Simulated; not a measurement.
# How far is this Y₅AlN₆ from the hull?

The calculation used DFT PBE, scalar-relativistic, plane waves, PAW. All cells share a 420 eV cutoff and Γ-centred k meshes spaced at most about 0.3 Å⁻¹ (2π included). No spin polarisation.

Formation energies are uncorrected and refer to the elements' standard structures at the same level (N₂ as a molecule).

Temperature and zero-point effects are left out.

The competitors are the elements and 11 reference phases of this chemical system (from databases or known types, among them AlN, Y2Al, Y2AlN3, Y3Al, Y3Al2, Y5Al3, YAl, YAl2), relaxed at the same level; other known phases may be missing.

The candidate was reached from: Y and Al ordered on rock salt sites.

```xyz
12
Lattice="2.4250 -7.1440 0.0000 2.4250 7.1440 0.0000 0.0000 0.0000 4.8468" Properties=species:S:1:pos:R:3 pbc="T T T"
Y     2.4250   -2.3023    0.0000
Y     2.4250   -4.8262    2.4234
Y     2.4250    2.3023    0.0000
Y     2.4250    0.0000    2.4234
Y     2.4250    4.8262    2.4234
Al    0.0000    0.0000    0.0000
N     2.4250   -2.3903    2.4234
N     2.4250    2.3903    2.4234
N     2.4250    0.0000    0.0000
N     0.0000    0.0000    2.4234
N     2.4250    5.0059    0.0000
N     2.4250   -5.0059    0.0000
```

**Question.** Into what would it decompose?

**Answer.** Its formation energy is -1.447 eV/atom. The lowest competing mixture at this composition is this:

```csv
phase,space group,source,share of atoms,ΔE_f (eV/atom)
AlN,P6_3mc (No. 186),COD,0.1667,-1.368
YN,Fm-3m (No. 225),textbook type,0.8333,-1.699
```

The mixture lies at -1.644 eV/atom, and the candidate lies 197 meV/atom above it. The candidate matches no cell in the subsets of the Crystallography Open Database and the Materials Project at hand. It is metastable at best. Whether it is a true minimum wasn't tested by phonons.
